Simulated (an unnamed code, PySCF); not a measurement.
Problem. Name substances whose values fall in all of these windows: highest occupied level -14 to -9.8 eV (ωB97X/def2-TZVPD, PySCF); atomisation energy De 140 to 210 kcal/mol (CCSD(T)/CBS(def2-TZVPPD,def2-QZVPPD), the unnamed code).

Solution. Several could match; the one computed here: 

| substance | highest occupied level | atomisation energy De | conditions |
|---|---|---|---|
| Cl2Mg (SMILES [Cl][Mg][Cl]) | -11.48 eV | 191.3 kcal/mol | gas phase, geometry B3LYP-D3(BJ)/def2-TZVP; geometry B3LYP-D3(BJ)/def2-TZVP (unnamed code). Frozen core, no spin-orbit coupling |

Stability and synthesis are not judged here.
